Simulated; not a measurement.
Starting cell, Mg2Ge (anti-fluorite):

```
Mg2Ge
1.0
    0.00000     3.21062     3.21062
    3.21062     0.00000     3.21062
    3.21062     3.21062     0.00000
Ge Mg
1 2
Cartesian
  0.00000   0.00000   0.00000
  1.60531   1.60531   1.60531
  4.81594   4.81594   4.81594
```

In each cell atom 3 (Mg, nearest neighbour Ge at 2.780 Å; its periodic images, 4.5 Å or more away, move with it) moves by s·(0.000, 0.000, 1.000) (along Cartesian z), the rest being held.

Method: PBE (plane waves to 420 eV, PAW, scalar-relativistic). k mesh 7×7×7 (Γ-centred), Fermi-Dirac smearing 0.05 eV. Energies are smeared free energies. As the smearing reaches across the gap at some points, energies and forces of such displacements shift with the k mesh and the smearing. Mg2Ge was relaxed with its symmetry unable to fall. The zero of ΔE is the undisplaced structure.

Question: Estimate the ΔE (meV/cell) for s (Å) = -0.560, -0.336, -0.112, 0.112, 0.224, 0.336.

Answer: 
```csv
s (Å),ΔE (meV/cell)
-0.560,641
-0.336,223
-0.112,24
0.112,24
0.224,98
0.336,223
```

(A displaced cell: forces are minus the slopes of the energy, force constants its curvatures, and phonons follow from these.)
